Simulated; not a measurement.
Consider the following.

CaO:
```
CaO
1.0
    4.14940     0.00000     0.00000
    0.00000     4.14940     0.00000
    0.00000     0.00000     3.20749
Ca O
2 2
Direct
  0.50000   0.00000   0.28532
  0.00000   0.50000   0.71468
  0.00000   0.00000   0.00000
  0.50000   0.50000   0.00000
```

This is the PBEsol-relaxed structure.

Task: All from the unnamed program at the PBEsol level (PAW), unless another level is named. Estimate the highest zone-centre frequency (without LO–TO term).

Result: 13.00 THz.

Task: And the bulk modulus (Birch–Murnaghan fit)?

Result: 31.0 GPa.

Space group P4/nmm. The start of the workflow was typed in or built on a structure type; neither database checked (COD, Materials Project) lists it. It is not the phase usual at ambient conditions (space group No. 225). The cell was relaxed with PBEsol under the symmetry of its start. At this level the phase is dynamically unstable (imaginary phonons). The volume moved by -18 % from the start of the relaxation.

Potentials: the earlier of the program's two PAW sets. The files were generated under PBE; for other functionals the program regenerates the frozen cores, and for LDA and PBEsol the local potential too.
